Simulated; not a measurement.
The relaxed structure here is a generated cell of Ti3Al: the first start was made by placing the elements on the sites of a structure type, and the end was not matched to a known phase here, so it may be hypothetical. Known forms of Ti3Al include space group No. 194.

A relaxed structure of Ti3Al. Space group R-3 (No. 148). These are r2SCAN (plane waves to 500 eV, PAW, scalar-relativistic) values and carry that method's errors.

```cif
data_Al6Ti18
_chemical_formula_sum 'Al6 Ti18'
_space_group_name_H-M_alt 'R-3 :H'
_space_group_IT_number 148
_space_group_name_Hall '-R 3'
_cell_length_a 5.07155
_cell_length_b 5.07155
_cell_length_c 20.08422
_cell_angle_alpha 90.000
_cell_angle_beta 90.000
_cell_angle_gamma 120.000
loop_
_atom_site_label
_atom_site_type_symbol
_atom_site_symmetry_multiplicity
_atom_site_Wyckoff_symbol
_atom_site_fract_x
_atom_site_fract_y
_atom_site_fract_z
_atom_site_occupancy
Al1 Al 6 c 0.00000 0.00000 0.33331 1
Ti1 Ti 18 f 0.00026 0.33542 0.11210 1
```
(The calculation used a cell of 8 atoms; values per cell refer to that cell.)

| Property | Value |
|---|---|
| Volume per atom | 18.64 Å³ |
| Band gap | zero (metallic) |
| Density of states at the Fermi level | about 0.79 states/eV/atom (0.05 eV Fermi–Dirac broadening, 11×11×11 k-mesh) |
| Shortest distances | Ti–Ti 2.76 Å; Al–Ti 2.81 Å; Al–Al 2.93 Å |
| k-mesh | 11×11×11 |

The calculation was run without spin polarisation, so it does not test for magnetism.

The run could not lose the symmetry of its start, so the end can be a saddle point.
